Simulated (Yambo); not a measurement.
Consider the following.

```
Ca2Ge
1.0
    0.00000     3.55616     3.55616
    3.55616     0.00000     3.55616
    3.55616     3.55616     0.00000
Ca Ge
2 1
Direct
  0.75000   0.75000   0.75000
  0.25000   0.25000   0.25000
  0.00000   0.00000   0.00000
```

Workflow: PBE (stringent potentials; pw.x of Quantum ESPRESSO, ONCV potentials, without SOC), then G0W0 in Yambo (4×4×4 Γ-centred k mesh, bands 7 to 304 and a 12 Ry block in the screening, 304 bands in G with the Bruneval-Gonze terminator, plasmon pole fitted at 27.2 eV).

Q: Give the PBE and G0W0 gaps between the band edges found on this mesh, and say where the edges lie.

A: Edges: X → X. PBE: 0.53 eV; G0W0: 1.14 eV. Among the k points computed, the smallest G0W0 gap is 1.04 eV, L → X. Nearest settings tried, and what they do to the gap: 162 bands in G: -3 meV; 162 bands in W, 162 bands in G: -40 meV; 7 Ry block (229 vectors against 459): -27 meV. Not varied: mesh. So the settings aren't converged at that level. Spin-orbit splittings are left out.

Geometry relaxed with PBEsol.

The structure is a Materials Project entry; no match was found in the copy of COD used, and its stability was not checked.
